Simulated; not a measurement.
PtW:
```
CELL_PARAMETERS angstrom
      2.71382     0.00000     0.00000
      0.00000     2.71382     0.00000
      0.00000     0.00000     4.09992
ATOMIC_POSITIONS crystal
  Pt 0.00000 0.00000 0.00000
  W  0.50000 0.50000 0.50000
```

This is the PBEsol-relaxed structure.

Q: All from the unnamed program at the PBEsol level (PAW), unless another level is named. Predict the formation energy from the elements (no fitted shifts).

A: -203 meV/atom.

Q: What about the density of states at the Fermi level?

A: 0.72 states/eV per atom (mean over ±0.08 eV).

Q: Give the gap with spin–orbit coupling.

A: none (metallic).

Space group P4/mmm (L1₀ or tetragonal B2). The start of the workflow was typed in or built on a structure type; neither database checked (COD, Materials Project) lists it. Its standing as an ambient phase is unchecked. The cell was relaxed with PBEsol under the symmetry of its start; of distortions, only those at the zone centre were tested. The run is not spin-polarised. The references are the lowest solids computed at this level, not always the standard phases. Scalar-relativistic: spin–orbit coupling is off unless named, which matters more the heavier the elements.

Potentials: the earlier of the program's two PAW sets. The files were generated under PBE; for other functionals the program regenerates the frozen cores, and for LDA and PBEsol the local potential too.
